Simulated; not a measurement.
CuPd:
```
CuPd
1.0
    1.38431    -2.19404     0.00000
    1.38431     2.19404     0.00000
    0.00000     0.00000     4.22167
Cu Pd
1 1
Direct
  0.00000   0.00000   0.00000
  0.50000   0.50000   0.50000
```

Relaxed with LDA. Special points in fractions of this cell's reciprocal vectors: Γ (0.000, 0.000, 0.000); Y (-0.500, 0.500, 0.000); C0 (-0.350, 0.650, 0.000); Σ0 (0.350, 0.350, 0.000); Z (0.000, 0.000, 0.500); A0 (0.350, 0.350, 0.500); E0 (-0.350, 0.650, 0.500); T (-0.500, 0.500, 0.500); S (0.000, 0.500, 0.000); R (0.000, 0.500, 0.500).

Problem. List the band energies nearest the Fermi level at these points for LDA (plane waves, PAW).

Solution. In eV from the Fermi level; about four levels below and three above (degenerate sets whole), none deeper than 8.9 eV; … stands for higher levels left out; points with the same levels are listed once.

| k | below | above |
|---|---|---|
| Γ | -1.77 -1.66 -0.73 -0.10 | 0.30 6.41 16.68 |
| Y | -1.18 -0.46 -0.42 -0.32 | 0.46 5.55 7.59 |
| C0 | -1.86 -1.47 -1.30 -1.00 | 4.13 4.35 5.80 |
| Z | -1.89 -1.63 -1.31 -0.81 | 13.22 15.88 … |
| A0 | -1.55 -1.40 -1.12 -0.61 | 4.89 6.15 7.38 |
| T | -2.21 -2.21 -2.11 -1.85 -1.16 | 0.44 4.04 4.16 |
| S | -2.67 -1.86 -1.40 -1.31 | 0.03 1.23 3.09 |
| R | -1.38 -1.22 -0.64 -0.37 | 0.25 0.37 1.25 |

Space group Cmmm. The first step of the workflow began from a Materials Project structure, measured or hypothetical; the Crystallography Open Database copy checked does not list it. COD files the formula under space group No. 221. With Cu and Pd taken as one species the cell has the higher symmetry Fmmm, close to I4/mmm, so it may be an ordered model of a mixed-site phase. Its standing as an ambient phase is unchecked. Symmetry was held in the LDA relaxation. At this level the phase is dynamically unstable (imaginary phonons). The run is not spin-polarised. Scalar-relativistic: spin–orbit coupling is off unless named, which matters more the heavier the elements.

Potentials: the later of the program's two PAW sets.
